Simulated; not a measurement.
Candidates compared on computed values. When a metal or semiconductor film converts to its oxide, the product takes more or less room than the layer it consumed. Under 1 the scale is porous; far over 2 it tends to buckle or spall.

The yardstick is α-quartz SiO2. A film 2 nm thick converts fully, free to grow only along its normal.

Computed with a plane-wave PAW program. volume per atom: r²SCAN, relaxed cell; the element's atomic volume: r²SCAN, the element in its room-temperature structure; ΔH_f: r²SCAN, 0 K, against the elements in the same set-up, no fitted corrections.

Whether these are the forms stable at ambient conditions was not checked: Ag3O (P-31m, hP8); Ti2O3 (corundum). SiO2 (P6₄22, hP9) is β-quartz, a high-temperature phase, here a static cell held at its full symmetry. In the real phase the SiO4 tetrahedra tilt, which makes it denser than this cell, so its ratio here is on the high side. Ti2O3 was run without spin polarisation and without a Hubbard term. Spin–orbit coupling is left out unless named. No other phase of the formula is at hand at the same level beside Ag3O (P-31m, hP8), Ti2O3 (corundum). ΔH_f counts from the lowest computed solid of each element, oxygen or nitrogen as a molecular crystal: Ag (R-3m), O (C2/m, antiferromagnetic), Si (Fd-3m), Ti (P6/mmm).

| crystal | V (Å³/atom) | atoms per host atom | V of the element (Å³/atom) | ΔH_f (eV/atom) |
|---|---|---|---|---|
| α-quartz SiO2, reference | 12.62 | 3.000 | 20.17 | −2.994 |
| Ag3O (P-31m, hP8) | 15.24 | 1.333 | 17.29 | −0.120 |
| Ti2O3 (corundum) | 10.31 | 2.500 | 17.31 | −3.140 |
| SiO2 (P6₄22, hP9) | 13.65 | 3.000 | 20.17 | −2.984 |

Model: volume per host atom = V × atoms per host atom; ratio = product volume per host atom/element's volume; thickness = start × ratio.

Task: Work out product volume per host atom, Pilling–Bedworth ratio and final thickness for Ag3O (P-31m, hP8).

Result: 
- product volume per host atom: 15.24 × 1.333 = 20.315 Å³
- Pilling–Bedworth ratio: 20.315/17.29 = 1.175
- final thickness: 2 × 1.175 = 2.4 nm

Task: Rank all rows by Pilling–Bedworth ratio, lowest first.

Result: The same steps for every row:

```csv
crystal,product volume per host atom (Å³),Pilling–Bedworth ratio,final thickness (nm)
"α-quartz SiO2, reference",37.860,1.877,3.8
"Ag3O (P-31m, hP8)",20.315,1.175,2.4
Ti2O3 (corundum),25.775,1.489,3.0
"SiO2 (P6₄22, hP9)",40.950,2.030,4.1
```

Ranking by Pilling–Bedworth ratio, lowest first: Ag3O (P-31m, hP8) (1.175 ± 0.039), Ti2O3 (corundum) (1.489 ± 0.049), α-quartz SiO2 (1.877 ± 0.062), SiO2 (P6₄22, hP9) (2.030 ± 0.067). The ± follows from allowances picked for this note (volume per atom 1 %, element's atomic volume 1 %, 3 % for the model), carried to first order and added in quadrature; ≈ joins neighbours closer than their two ± added in quadrature.

Under 1: none. From 1 to 2: α-quartz SiO2, Ag3O (P-31m, hP8), Ti2O3 (corundum). Over 2: SiO2 (P6₄22, hP9).

Grown layers are often amorphous and less dense than these crystals (thermal SiO2 exceeds the quartz figure). Phases over 50 meV/atom above the lowest one at hand were not drawn (by r²SCAN where it compared them, else by the largest value; a layered or molecular lowest phase counts only with a dispersion term); other phases could lie lower still. The rows are a sample and no shortlist: familiar crystals first, some related and some not, whatever their agreement with measurement; tables with many equal figures were not kept. Limits of the draw: ΔH_f under −0.1 eV/atom, no layered crystals; for ΔH_f, runs without a dispersion term and no Mn. As a rule kept out of such tables: 4f compounds, open-shell compounds run without a Hubbard term (Ti2O3 is an exception here), cells found unstable in the tests at hand, cells close to a higher symmetry, and runs set to a pressure or over 12 % in volume from the crystal's fullest run.
